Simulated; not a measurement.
Al2ZnTe4:
```cif
data_Al4Te8Zn2
_chemical_formula_sum 'Al4 Zn2 Te8'
_space_group_name_H-M_alt 'I-4'
_space_group_IT_number 82
_space_group_name_Hall 'I -4'
_cell_length_a 6.08551
_cell_length_b 6.08551
_cell_length_c 11.97437
_cell_angle_alpha 90.000
_cell_angle_beta 90.000
_cell_angle_gamma 90.000
loop_
_atom_site_label
_atom_site_type_symbol
_atom_site_symmetry_multiplicity
_atom_site_Wyckoff_symbol
_atom_site_fract_x
_atom_site_fract_y
_atom_site_fract_z
_atom_site_occupancy
Al1 Al 2 d 0.50000 0.00000 0.25000 1
Al2 Al 2 b 0.00000 0.00000 0.50000 1
Zn1 Zn 2 a 0.00000 0.00000 0.00000 1
Te1 Te 8 g 0.24029 0.26476 0.13272 1
```
(The calculation used a cell of 7 atoms; values per cell refer to that cell.)

Relaxed with PBE.

Question: Which orbitals make up the states near the band edges in PBE in a plane-wave PAW code?

Answer: Top 1 eV of the valence band: Te 5p 89 %, Al 3p 5 %. Bottom 1 eV of the conduction band: Te 5p 28 %, Al 3s 21 %, Al 3p 20 %, Zn 4s 11 %, Te 5s 7 %, outside the projected shells 13 %. Projections are on Löwdin-orthogonalised atomic valence shells; empty p or d shells of many metals are not among them.

Question: Tabulate the density of states.

Answer: States/eV per cell of 7 atoms, in 0.25 eV bins, energy from the valence-band maximum.

```tsv
E (eV)	total	Te 5p	Zn 3d	Al 3p
-7.85	0.00	0.00	0.00	0.00
-7.60	0.00	0.00	0.00	0.00
-7.35	0.00	0.00	0.00	0.00
-7.10	0.00	0.00	0.00	0.00
-6.85	0.00	0.00	0.00	0.00
-6.60	14.58	0.49	13.81	0.06
-6.35	25.42	0.34	24.85	0.07
-6.10	0.00	0.00	0.00	0.00
-5.85	0.00	0.00	0.00	0.00
-5.60	0.00	0.00	0.00	0.00
-5.35	1.24	0.60	0.03	0.02
-5.10	5.98	3.01	0.12	0.23
-4.85	3.63	1.89	0.06	0.19
-4.60	3.86	1.99	0.09	0.19
-4.35	2.55	1.34	0.05	0.17
-4.10	1.50	0.83	0.02	0.14
-3.85	2.17	1.23	0.02	0.18
-3.60	2.01	1.22	0.01	0.19
-3.35	1.20	0.81	0.01	0.12
-3.10	5.32	3.70	0.04	1.25
-2.85	4.12	2.92	0.03	0.92
-2.60	6.19	4.39	0.04	1.35
-2.35	6.26	4.65	0.04	1.18
-2.10	5.70	4.33	0.04	1.01
-1.85	5.78	4.67	0.05	0.76
-1.60	7.49	6.18	0.06	0.84
-1.35	6.27	5.23	0.06	0.64
-1.10	6.49	5.54	0.06	0.45
-0.85	4.15	3.57	0.03	0.27
-0.60	5.31	4.67	0.03	0.31
-0.35	6.80	6.14	0.05	0.26
-0.10	1.97	1.81	0.02	0.06
0.15	0.00	0.00	0.00	0.00
0.40	0.00	0.00	0.00	0.00
0.65	0.00	0.00	0.00	0.00
0.90	0.00	0.00	0.00	0.00
1.15	0.00	0.00	0.00	0.00
1.40	0.00	0.00	0.00	0.00
1.65	0.01	0.00	0.00	0.00
1.90	0.47	0.13	0.00	0.06
2.15	1.68	0.46	0.00	0.31
2.40	4.36	1.20	0.00	0.95
2.65	8.12	2.50	0.01	1.63
2.90	6.62	2.02	0.01	1.43
3.15	4.65	1.30	0.00	1.29
3.40	3.06	0.75	0.00	1.08
3.65	3.88	0.88	0.00	1.54
3.90	3.78	0.79	0.00	1.74
4.15	5.45	1.16	0.00	2.31
4.40	6.73	1.36	0.00	2.62
4.65	6.44	1.23	0.00	2.28
4.90	5.02	0.94	0.00	1.67
5.15	5.21	0.87	0.00	1.50
5.40	6.40	1.00	0.00	1.72
5.65	5.73	0.70	0.00	1.10
5.90	5.92	0.58	0.00	0.86
6.15	3.55	0.36	0.00	0.53
6.40	5.06	0.48	0.00	0.73
```

The first step of the workflow began from a Materials Project structure, measured or hypothetical; the Crystallography Open Database files this formula in space group No. 82, but the cells were not matched. Its standing as an ambient phase is unchecked. Symmetry was held in the PBE relaxation; whether a distortion lowers the energy is not shown. Scalar-relativistic: spin–orbit coupling is off unless named, which matters more the heavier the elements.

Potentials: the later of the program's two PAW sets.
